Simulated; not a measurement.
Calculated 17O NMR of the central transition for VPO₅

Cell: a Materials Project structure (computed, not necessarily an observed phase).

```cif
data_VPO5
_symmetry_space_group_name_H-M 'C2/m'
_symmetry_Int_Tables_number 12
_cell_length_a 8.7713
_cell_length_b 6.1975
_cell_length_c 6.2050
_cell_angle_alpha 90.000
_cell_angle_beta 105.161
_cell_angle_gamma 90.000
loop_
_atom_site_label
_atom_site_type_symbol
_atom_site_symmetry_multiplicity
_atom_site_Wyckoff_symbol
_atom_site_fract_x
_atom_site_fract_y
_atom_site_fract_z
V V 4 i 0.1844 0.0000 0.2207
P P 4 i 0.2458 0.0000 0.7517
O5 O 4 i 0.3702 0.0000 0.2751
O7 O 4 i 0.1238 0.0000 0.8919
O9 O 8 j 0.3521 0.8009 0.8031
O13 O 4 i 0.8472 0.0000 0.4946
```

One atom of each set is listed; the run and its k-mesh use a cell of 14 atoms with edges of 5.37, 5.37, 6.20 Å.

All values are calculated (DFT, PBE, plane waves and PAW, scalar-relativistic, 420 eV cutoff, Γ-centred 4×4×4 k-points, Fermi–Dirac smearing 0.02 eV), not measured.

17O has I = 5/2 and Q = -25.58 mb (Pyykkö 2018); at 23.5 T its Larmor frequency is ν₀ = 135.7 MHz. Only the quadrupole interaction is simulated: positions count from each site's isotropic chemical shift, and J coupling is left out, as are shift anisotropy and dipolar coupling, which fast spinning averages.

Question: What does the 17O spectrum (fast magic-angle spinning) show for each site?

Answer: 

| site | first shell | C_Q (MHz) | η | P_Q (MHz) | δ_QIS (ppm) | breadth (kHz) |
| --- | --- | --- | --- | --- | --- | --- |
| O5 | 1 V at 1.58 Å; also 3 P at 3.14–3.25 Å | 2.05 | 0.26 | 2.08 | -1.41 | 0.435 |
| O7 | 1 P at 1.55 Å, 1 V at 1.97 Å, angle 123°; also 1 V at 2.61 Å | -5.55 | 0.65 | 5.93 | -11.4 | 3.59 |
| O9 | 1 P at 1.53 Å, 1 V at 1.89 Å, angle 134° | -5.79 | 0.03 | 5.79 | -10.9 | 3.21 |
| O13 | 1 P at 1.53 Å, 1 V at 1.86 Å, angle 141° | -5.96 | 0.05 | 5.96 | -11.6 | 3.42 |

δ_QIS = −(ν_Q²/30ν₀²)[I(I+1) − 3/4](1 + η²/3) × 10⁶ ppm with ν_Q = 3|C_Q|/[2I(2I−1)]; it falls as 1/B₀² in ppm, and the breadth as 1/B₀ in kHz.

At O5 V_zz points along its bond to V (within 3°). At O7 V_zz points along the shorter of its two bonds, to P (within 12°).

At this cell the PBE pressure is 6 GPa, so with PBE the cell would grow if it were relaxed. The entry's cell may itself be off. The largest force is 0.8 eV/Å, so the atoms aren't at the calculated equilibrium and relaxing them would move these values.

Hardware: 1 thread of Arm Neoverse V2 (aarch64; 8 cores open to the job, memory cap 2.5 GiB, no GPU), a shared host with a load of 0.4 a core. Wall time 23 s, CPU time 23 s, peak memory 0.53 GiB.
